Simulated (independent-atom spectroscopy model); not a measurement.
## Ion backscattering of Li₃CuB₃O₇

Material: Li₃CuB₃O₇, density 2.631 g/cm³ (from a DFT-relaxed cell). Calculated for a thin film: kinematic factor at the mean atomic weight, Rutherford cross section in the laboratory frame with L'Ecuyer screening, area = atoms × cross section. Energy loss, isotope splitting and nuclear resonances are left out, resolution is ideal, and atoms about as light as the ion give no peak.

Conditions: 1.5 MeV ⁴He ions, scattering angle 170°.

| energy (keV) | assignment | relative intensity | kinematic factor | cross section (b/sr) |
| --- | --- | --- | --- | --- |
| 110 | Li | 1.5 | 0.0733 | 0.00947 |
| 320 | B | 6.8 | 0.2136 | 0.0437 |
| 544 | O | 47.5 | 0.3625 | 0.132 |
| 1168 | Cu | 100.0 | 0.7785 | 1.94 |
